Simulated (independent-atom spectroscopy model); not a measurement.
Simulated: angle-resolved photoelectron peak ratio of a uniform film on a substrate, with effective attenuation lengths from TPP-2M inelastic mean free paths (nominal band gaps) corrected for elastic scattering by the single-scattering albedo, Dirac-Hartree-Slater cross sections, magic-angle geometry in the dipole approximation. Angles are from the surface normal. Film Al₂O₃ (3.9 g/cm³) on SiO₂ (2.2 g/cm³), photon energy 5414.7 eV, peaks Al 1s (film) and Si 1s (substrate).

Attenuation lengths: 6.98 nm for the film peak in the film, 6.53 nm for the substrate peak in the film and 8.08 nm in the substrate.

Q: The model is R = R∞·[1 − exp(−d/(L_f cos θ))]/exp(−d/(L_s cos θ)), with L_f and L_s the lengths of the film and substrate peaks in the film, and R∞ = 1.369 the ratio of the two bulk signals. How thick is the film?

| emission angle (°) | film/substrate ratio |
| --- | --- |
| 0 | 0.384 |
| 10 | 0.391 |
| 20 | 0.413 |
| 30 | 0.454 |
| 40 | 0.524 |
| 45 | 0.577 |
| 50 | 0.648 |
| 55 | 0.746 |

A: d = 1.7 nm. At normal emission 1 − exp(−d/L_f) = 0.216 and exp(−d/L_s) = 0.771, which gives R ≈ 0.384.
